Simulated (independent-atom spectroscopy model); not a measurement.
Calculated for a thin film: kinematic factor at the mean atomic weight, Rutherford cross section in the laboratory frame with L'Ecuyer screening, area = atoms × cross section. Energy loss, isotope splitting and nuclear resonances are left out, resolution is ideal, and atoms about as light as the ion give no peak. Conditions: 3 MeV ⁷Li ions, scattering angle 150°.

Question: Which composition gives this spectrum?

```tsv
energy (keV)	relative intensity
515	4.3
923	13.2
2479	100.0
```

In this model the signal per atom, relative to the largest, is 0.0142 for the peak at 515, 0.0330 for the peak at 923, 1.00 for the peak at 2479.

A. BaNa₄O₃
B. Ba₂Na₂O
C. BaNa₆O₄
D. BaNa₂O₂

Answer: A. Assignments: 515 O, 923 Na, 2479 Ba. Intensity over signal per atom gives O 4.3/0.0142 ≈ 300, Na 13.2/0.0330 ≈ 400, Ba 100.0/1.00 ≈ 100, in the ratio 3 : 4 : 1.
